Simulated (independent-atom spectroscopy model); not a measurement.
## X-ray fluorescence of BaTb₂O₄

Material: BaTb₂O₄, density 7.778 g/cm³ (from a DFT-relaxed cell). Calculated with the Sherman equation for a thick sample under monochromatic light: primary fluorescence only, ideal detector. Only a fixed set of main lines is modelled (Kα, Kβ; from Sc Lℓ, Lη, Lα, Lβ1-4,6,15, Lγ1-3; from Gd Mα and Mβ, which are rough), and Siegbahn partners within 80 eV are merged at their weighted mean. Lines under 1 keV or 0.3 % are left out.

Conditions: 15 keV photons, incidence 90°, take-off 30° from the surface.

```
energy (keV)  assignment  relative intensity  depth (μm)
       1.239    Tb Mα1,2                0.62        0.21
       3.954       Ba Lℓ                0.36         1.1
       4.465    Ba Lα1,2                12.5         1.5
       4.827      Ba Lβ1                 8.6         1.7
       4.897    Ba Lβ3,4                 4.7         1.8
       5.157   Ba Lβ2,15                 2.7         2.0
       5.531      Ba Lγ1                 1.4         1.8
       5.546       Tb Lℓ                 3.9         1.8
       5.804    Ba Lγ2,3                 1.0         1.7
       6.269    Tb Lα1,2               100.0         1.9
       6.284       Tb Lη                 1.6         1.9
       6.940      Tb Lβ4                14.6         2.4
       6.977      Tb Lβ1                76.9         2.4
       7.097      Tb Lβ3                21.6         2.5
       7.116      Tb Lβ6                 1.3         2.5
       7.367   Tb Lβ2,15                24.0         2.7
       8.105      Tb Lγ1                11.5         2.1
       8.413    Tb Lγ2,3                 6.7         1.9
```

The depth is the 1/e sampling depth of each line in this geometry.

No peak is listed for O: its lines are not excited, lie outside the range or fall under the cut.
